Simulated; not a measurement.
## Structure search for ErRu2C

All numbers below come from DFT PBE, scalar-relativistic, plane waves, PAW, and for the lanthanide a 4f-in-core norm-conserving potential. Settings: cutoff 770 eV, Γ-centred meshes spaced at most about 0.3 Å⁻¹, and about 0.25 Å⁻¹ or finer for metals (2π included), Gaussian smearing. Spin is collinear in cells that carry moments; the others ran without spin or lost their moments.

Formation energies are uncorrected and refer to the elements' standard structures at the same level.

Temperature and zero-point effects are left out. Only the structures computed here compete, so a lower one can exist. The reference form of C is held partly by dispersion forces, which this level lacks. Another magnetic order may lie lower.

Invented guesses were relaxed alike, and ends that match in structure, energy and magnetic state were merged. ΔE counts from the first row. Coordination counts Er or Ru atoms around C (for each partner element, those within 1.25 times its shortest distance or 1.15 times the sum of covalent radii, where it is the nearest in units of that sum or under 1.3; a plus sign parts groups by distance over the sum of covalent radii). The ends were matched against large subsets of the Crystallography Open Database and the Materials Project, so a missing match doesn't prove that a structure is unreported.

| # | reached from | type and space group | atoms | Å³/atom | coordination | ΔE (meV/atom) | gap on mesh (eV) | moments | in databases |
| --- | --- | --- | --- | --- | --- | --- | --- | --- | --- |
| 1 | KAuO2 type (Pmmm) | Pmmm (No. 47) | 4 | 17.6 | C 4+4 | 0 | 0.00 | none | no match |
| 2 | random cell | P6/mmm (No. 191) | 4 | 16.7 | C 2+6 | 194 | 0.00 | none | no match |
| 3 | Al2CoNi type (P4/mmm) | P4/mmm (No. 123) | 4 | 14.0 | C 8 | 567 | 0.00 | none | no match |
| 4 | Ce2TeSe type (P4/mmm) | P4/mmm (No. 123) | 4 | 15.7 | C 6 | 1470 | 0.00 | parallel, 0.5 μB | no match |

The lowest: Space group Pmmm (No. 47), orthorhombic, a = 3.090 Å, b = 4.446 Å, c = 5.131 Å. Around Er lie 8 Ru at 2.99 Å, 2 Er at 3.09 Å and 4 C at 3.39 Å; around Ru lie 2 C at 2.02 Å, 2 Ru at 2.52–2.61 Å, 4 Er at 2.99 Å and 2 Ru at 3.09 Å; around C lie 4 Ru at 2.02 Å, 2 C at 3.09 Å and 4 Er at 3.39 Å. Its energy over the elements is +0.15 eV/atom. It can't be a ground state, since the elements alone are lower. An observed structure of this formula, if there is one, may be missing.

```cif
data_structure
_symmetry_space_group_name_H-M 'Pmmm'
_symmetry_Int_Tables_number 47
_cell_length_a 3.0899
_cell_length_b 4.4462
_cell_length_c 5.1315
_cell_angle_alpha 90.000
_cell_angle_beta 90.000
_cell_angle_gamma 90.000
_cell_volume 70.50
loop_
_atom_site_label
_atom_site_type_symbol
_atom_site_symmetry_multiplicity
_atom_site_Wyckoff_symbol
_atom_site_fract_x
_atom_site_fract_y
_atom_site_fract_z
_atom_site_occupancy
Er1 Er 1 g 0.00000 0.50000 0.50000 1
Ru1 Ru 2 s 0.50000 0.00000 0.25410 1
C1 C 1 a 0.00000 0.00000 0.00000 1
```

The second: Space group P6/mmm (No. 191), hexagonal, a = 4.078 Å, c = 4.642 Å. Er has 2 C at 2.32 Å, 12 Ru at 3.31 Å and 6 Er at 4.08 Å; Ru is surrounded by 3 Ru at 2.35 Å, 3 C at 2.35 Å and 6 Er at 3.31 Å; around C lie 2 Er at 2.32 Å and 6 Ru at 2.35 Å. Counting Er or Ru atoms around C, the first has C 4+4 and the second has C 2+6. Cells relaxed within their symmetry can be saddle points. Some structure types and database cells were kept out of the candidates from the start, so a known form may be missing.

The lanthanide is trivalent by construction, without f bands, f moments or other valences. The reference runs of the other elements, and any phases without the lanthanide, used 420 eV, which shifts energies against them by under 10 meV/atom. The lanthanide's reference is the lowest of its hcp, dhcp and fcc cells.
